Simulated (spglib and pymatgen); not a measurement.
Hf2Si in I4/mcm

```cif
data_Hf8Si4
_chemical_formula_sum 'Hf8 Si4'
_space_group_name_H-M_alt 'I4/mcm'
_space_group_IT_number 140
_space_group_name_Hall '-I 4 2c'
_cell_length_a 6.55070
_cell_length_b 6.55070
_cell_length_c 5.16565
_cell_angle_alpha 90.000
_cell_angle_beta 90.000
_cell_angle_gamma 90.000
loop_
_atom_site_label
_atom_site_type_symbol
_atom_site_symmetry_multiplicity
_atom_site_Wyckoff_symbol
_atom_site_fract_x
_atom_site_fract_y
_atom_site_fract_z
_atom_site_occupancy
Hf1 Hf 8 h 0.34351 0.15649 0.00000 1
Si1 Si 4 a 0.00000 0.00000 0.25000 1
```

Question: Decompose the zone-centre vibrations into irreducible representations and say which are IR or Raman active.

Answer: Point group 4/mmm, 6 atoms in the primitive cell, 18 modes. Γ = A1g + 2A2g + B1g + B2g + 2Eg + 2A2u + B1u + 3Eu. Acoustic: A2u + Eu. IR active: A2u + 2Eu. Raman active: A1g + B1g + B2g + 2Eg. Silent: 2A2g + B1u. (Labels as in phonopy's character tables, standard setting.)

Structure: Materials Project mp-9938, relaxed with DFT. (spglib and pymatgen; tolerance 0.01 Å.)
